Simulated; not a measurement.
A geometry of Zn away from equilibrium: the start of the relaxation of a generated cell, Zn built in the AFLOW prototype A_hP4_194_f (as in C). Computed with r2SCAN (plane waves to 500 eV, PAW, scalar-relativistic). Γ-centred k-mesh 11×11×6 on the run's cell (coarser than for final values), Fermi–Dirac smearing 0.05 eV.

```xyz
4
Lattice="3.4729 0.0000 0.0000 -1.7365 3.0077 0.0000 0.0000 0.0000 5.7924" Properties=species:S:1:pos:R:3 pbc="T T T"
Zn     0.0000     2.0051     0.3473
Zn     1.7365     1.0026     3.2435
Zn     1.7365     1.0026     5.4451
Zn     0.0000     2.0051     2.5489
```

Problem. Give the Cartesian forces on all atoms (eV/Å).

Solution. 
| atom | Fx | Fy | Fz |
|---|---|---|---|
| Zn1 | 0.00 | 0.00 | 0.84 |
| Zn2 | 0.00 | 0.00 | 0.84 |
| Zn3 | 0.00 | 0.00 | -0.84 |
| Zn4 | 0.00 | 0.00 | -0.84 |

Problem. What is the pressure?

Solution. +41.0 GPa, compression positive.

Problem. How much energy per atom can still be gained by relaxing?

Solution. 1.16 to 1.17 eV/atom (the two k-meshes of the run give this range); the path ends in P6₃/mmc (No. 194).

No spin polarisation in the result.

The run could not lose the symmetry of its start, so the end can be a saddle point.

The end of the path is a generated cell of Zn: the first start was made by placing the elements on the sites of a structure type, and the end was not matched to a known phase here, so it may be hypothetical. A known form of Zn has the same space group but another cell.
